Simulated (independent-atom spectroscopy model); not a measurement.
RbTb₃F₁₀: neutron scattering length density

Material: RbTb₃F₁₀, density 6.364 g/cm³ (from a DFT-relaxed cell). Computed from tabulated neutron scattering lengths and cross sections; absorption goes as the wavelength, and magnetic scattering is left out.

Wavelength 1.798 Å.

```
Scattering length density                                : 4.36 × 10⁻⁶ Å⁻²
Critical q                                               : 0.0148 Å⁻¹
Absorption coefficient                                   : 0.360 cm⁻¹
Incoherent coefficient                                   : 0.00265 cm⁻¹
N × coherent cross section (no crystal structure)        : 0.341 cm⁻¹
1/e length, absorption and incoherent                    : 27.6 mm
X-ray scattering length density at Cu Kα (rₑNΣf₁, Henke) : 42.3 × 10⁻⁶ Å⁻²
```
